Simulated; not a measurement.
Values for one crystal, relaxed and computed with an electronic-structure code at the r²SCAN level (PAW); other levels are named.

| Property | Result |
|---|---|
| Volume per atom | 15.62 Å³ |
| Electronic character | metallic (no gap) |
| Bulk modulus (Birch–Murnaghan fit) | 143 GPa |
| Formation energy from the elements (no fitted shifts) | -0.60 eV/atom |
| Pressure derivative B′ | 4.8 |
| Density of states at the Fermi level | 1.8 states/eV per atom (mean over ±0.08 eV) |

Task: Which of these materials gives this?
A) YbBPd3, cubic perovskite
B) LaGe2Pd2, I4/mmm (La on 2a, Ge on 4e, Pd on 4d)
C) YbS, rock salt
D) YbSi2Au2, I4/mmm (Au on 4d, Yb on 2a, Si on 4e)

Result: A, YbBPd3, cubic perovskite

Space group Pm-3m (cubic perovskite). The workflow started from an entry of the Crystallography Open Database (COD). Whether it is the stable phase at ambient conditions was not checked. The r²SCAN relaxation kept the symmetry of its start; its stability against distortions is not shown here. Spin order of the final state: ferromagnetic, the only order run, not a proven ground state. Caveat: open 4f shells can settle in a state that is not the lowest. Other orbital occupations within this spin state were not tried. No Hubbard U is applied. The references are the lowest solids computed at this level, not always the standard phases. Scalar-relativistic: spin–orbit coupling is off unless named, which matters more the heavier the elements.

Potentials: the later of the program's two PAW sets.
